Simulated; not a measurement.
CuI (zinc blende, F-43m) at seven volumes, HSE06 in a plane-wave PAW code, scaled uniformly. One row is withheld.

```
V (Å³/atom)  P (GPa)  gap on the k-mesh (eV)
-----------  -------  ----------------------
25.743             ?                       ?
26.591          2.66                    2.72
27.440          1.18                    2.65
28.289         -0.02                    2.59
29.137         -1.03                    2.54
29.986         -1.86                    2.49
30.835         -2.55                    2.44
```

Q: Fit the shown pressures and predict the withheld one.

A: Third-order Birch–Murnaghan: P = (3/2)B₀(x^(7/2) − x^(5/2))[1 + (3/4)(B′ − 4)(x − 1)] with x = (V₀/V)^(2/3). Least squares on the six rows gives V₀ = 28.269 Å³/atom, B₀ = 36.91 GPa, B′ = 5.30. At V = 25.743, x = 1.0644 and P = 4.43 GPa. The run itself gave 4.43 GPa.

Q: Do the same for the gap.

A: A parabola in y = ln(V/V₀) gives E_g = 2.59 + (-1.9)y + (2)y² eV; at y = -0.0936 that is 2.79 eV. The run gave 2.79 eV.

Symmetry was held in the HSE06 relaxation. No spin polarisation was allowed. Scalar-relativistic: spin–orbit coupling is off unless named, which matters more the heavier the elements.

Potentials: the earlier of the program's two PAW sets. The files were generated under PBE; for other functionals the program regenerates the frozen cores, and for LDA and PBEsol the local potential too.
